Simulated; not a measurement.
Data:

ZrO₂:
```cif
data_O4Zr2
_chemical_formula_sum 'Zr2 O4'
_space_group_name_H-M_alt 'P42/nmc :1'
_space_group_IT_number 137
_space_group_name_Hall 'P 4n 2n -1n'
_cell_length_a 3.60134
_cell_length_b 3.60134
_cell_length_c 5.22807
_cell_angle_alpha 90.000
_cell_angle_beta 90.000
_cell_angle_gamma 90.000
loop_
_space_group_symop_operation_xyz
  'x, y, z'
  '-y+1/2, x+1/2, z+1/2'
  '-x, -y, z'
  'y+1/2, -x+1/2, z+1/2'
  'x+1/2, -y+1/2, -z+1/2'
  '-y, -x, -z'
  '-x+1/2, y+1/2, -z+1/2'
  'y, x, -z'
  '-x+1/2, -y+1/2, -z+1/2'
  'y, -x, -z'
  'x+1/2, y+1/2, -z+1/2'
  '-y, x, -z'
  '-x, y, z'
  'y+1/2, x+1/2, z+1/2'
  'x, -y, z'
  '-y+1/2, -x+1/2, z+1/2'
loop_
_atom_site_label
_atom_site_type_symbol
_atom_site_symmetry_multiplicity
_atom_site_Wyckoff_symbol
_atom_site_fract_x
_atom_site_fract_y
_atom_site_fract_z
_atom_site_occupancy
Zr1 Zr 2 a 0.00000 0.00000 0.00000 1
O1 O 4 d 0.00000 0.50000 0.19679 1
```

This is the r²SCAN-relaxed structure.

All from DFT-r²SCAN with PAW potentials, unless another level is named. Give the Bader charges.

Zr +2.70, O -1.35 e.

Space group P4_2/nmc. This is a known high-temperature phase of the composition, computed here at zero pressure and temperature. The r²SCAN relaxation kept the symmetry of its start; its stability against distortions is not shown here. No spin polarisation was allowed.

Potentials: the later of the program's two PAW sets.
